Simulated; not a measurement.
Compressing Zr₂Au

The calculation used DFT PBEsol, scalar-relativistic, plane waves, PAW. Settings: 420 eV cutoff, 18×18×18 k-mesh, Gaussian smearing of 0.10 eV, no spin polarisation.

The relaxed crystal:

```
CELL_PARAMETERS angstrom
-1.63281 1.63281 5.76601
1.63281 -1.63281 5.76601
1.63281 1.63281 -5.76601
ATOMIC_POSITIONS crystal
Zr 0.34019 0.34019 0.00000
Zr 0.65981 0.65981 0.00000
Au 0.00000 0.00000 0.00000
```

Cell and atoms are relaxed at each pressure within the symmetry of the start, at zero temperature, so transitions that lower the symmetry aren't seen. The k-mesh given is that at zero pressure and may differ at others. a, b and c are the lengths of the cell vectors above. 

Spin–orbit coupling is left out, which can shift energies with elements as heavy as these.

```
P (GPa) V (Å³/atom) V/V0  a (Å) b (Å) c (Å)
     -3        20.99  1.024  6.259  6.259  6.259
      0        20.50  1.000  6.211  6.211  6.211
      3        20.06  0.979  6.170  6.170  6.170
      8        19.42  0.947  6.116  6.116  6.116
     15        18.64  0.910  6.104  6.104  6.104
     30        16.86  0.823  6.613  6.613  6.613
     60        15.08  0.736  6.548  6.548  6.548
```

Question: Does one equation of state fit all points?

Answer: No: a third-order Birch–Murnaghan curve misses by up to 2.2 GPa, so the compression isn't smooth over this range.

Timing: 7 of the runs behind this (inputs of 3 atoms) needed 2 to 7.7 min of wall time each (median 2.5 min), on one thread of Arm Neoverse V2 or Intel Xeon 6975P-C (Granite Rapids). Among them: PBEsol cell relaxation, 2 min. The hosts were shared, so the times are rough. The program was a development build.
